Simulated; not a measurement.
The relaxed structure here is a generated cell of PbSe: the first start was made by a random draw of sites in a space group, and the end was not matched to a known phase here, so it may be hypothetical. Known forms of PbSe include space group No. 225.

One stationary structure of PbSe. All values below come from PBE (plane waves to 420 eV, PAW, scalar-relativistic).

```
CELL_PARAMETERS angstrom
      4.33659     0.00000     0.00000
      0.00000     4.33659     0.00000
      0.00000     0.00000     3.17484
ATOMIC_POSITIONS crystal
  Pb 0.00000 0.00000 0.00000
  Se 0.50000 0.50000 0.00000
```

**Question.** Find the space group and the Wyckoff positions (tolerance 0.01 Å).

**Answer.** Space group P4/mmm (No. 123); a = b = 4.3366 Å, c = 3.1748 Å, α = β = γ = 90.00°

| atom | site | symmetry | x | y | z |
|---|---|---|---|---|---|
| Pb | 1a | 4/mmm | 0.0000 | 0.0000 | 0.0000 |
| Se | 1c | 4/mmm | 0.5000 | 0.5000 | 0.0000 |

**Question.** Give the shortest distances between elements (the closest pairs, up to four, under 3.6 Å).

**Answer.** Pb–Se 3.07 Å; Pb–Pb 3.17 Å; Se–Se 3.17 Å.

| Quantity | Result |
|---|---|
| Volume per atom | 29.85 Å³ |
| Band gap | zero (metallic) |
| Density of states at the Fermi level | about 0.50 states/eV/atom (0.05 eV Fermi–Dirac broadening, 11×11×15 k-mesh) |

No spin polarisation in the result.

The run could not lose the symmetry of its start: the end is stationary, and may be a saddle point rather than a minimum.
